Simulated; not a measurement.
SnSe in space group Cmcm (No. 63; Sn on 4c, Se on 4c), DFT-r²SCAN+D4 with PAW potentials. The conduction-band minimum lies on the Σ0–Γ line, 33 % of the way from Σ0, with 2 equivalent valleys. Second derivatives d²E/dk² of the lowest band at one valley (eV·Å²), along Cartesian directions:

| direction | d²E/dk² |
|---|---|
| [100] | 23.96 |
| [010] | 23.94 |
| [001] | 7.739 |
| [110] | 23.95 |
| [101] | 15.85 |
| [011] | 15.84 |

Q: Find the principal effective masses, the density-of-states mass and the conductivity mass.

A: Off-diagonal terms follow from H_xy = H[110] − (H_xx + H_yy)/2, and m*/mₑ = 7.620 eV·Å² over each eigenvalue: 0.32, 0.32, 0.98. One valley's DOS mass (m₁m₂m₃)^(1/3) = 0.46, conductivity mass 3/(Σ 1/mᵢ) = 0.41 mₑ.

Q: What effective density of states Nc follows at 300 K for parabolic valleys?

A: Nc = 2.509e19 × 2 × (0.46)^(3/2) ≈ 1.6e19 cm⁻³.

This is a known high-temperature phase of the composition, computed here at zero pressure and temperature. Symmetry was held in the r²SCAN+D4 relaxation. At this level the phase is dynamically unstable (imaginary phonons). Scalar-relativistic: spin–orbit coupling is off unless named, which matters more the heavier the elements.

Potentials: the later of the program's two PAW sets.

Edges and masses are those of Kohn–Sham bands, whose gap is no quasiparticle gap.
